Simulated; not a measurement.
A scan (energy against volume; even scaling of the relaxed cell, symmetry kept) gave these values. All values below come from PBE (plane waves to 420 eV, PAW, scalar-relativistic).

The bulk modulus at fixed cell shape B₀ (third-order Birch-Murnaghan fit) comes out as 208 GPa, the pressure derivative B₀′ (fit) is 4.5 and the equilibrium volume of the fit is 11.19 Å³/atom.

### Question
Of these crystals, all scanned alike, which one is it?
A) VBiO₄ (scheelite type, space group I4_1/a)
B) WC (WC type, space group P-6m2)
C) ZrSiO₄ (zircon type, space group I4_1/amd)
D) Zr (hcp, Mg type)

### Answer
C, ZrSiO₄ (zircon type, space group I4_1/amd). The others have, for the bulk modulus at fixed cell shape: WC 386 GPa, VBiO4 123 GPa, Zr 93.8 GPa

All were relaxed with their symmetry unable to fall. Spin-orbit coupling is left out. The PAW data are the program's earlier set. This is one of several known forms of VBiO4; the measured ambient cells at hand have space group No. 15 or 60. VBiO4 is run without spin polarisation. WC is run without spin polarisation. Zr is run without spin polarisation. ZrSiO4 is run without spin polarisation. With the shape held, the modulus is that of even scaling; a crystal free to change shape is softer.

(Under strain, the slope of the energy per volume gives the stress and its curvature an elastic modulus.)
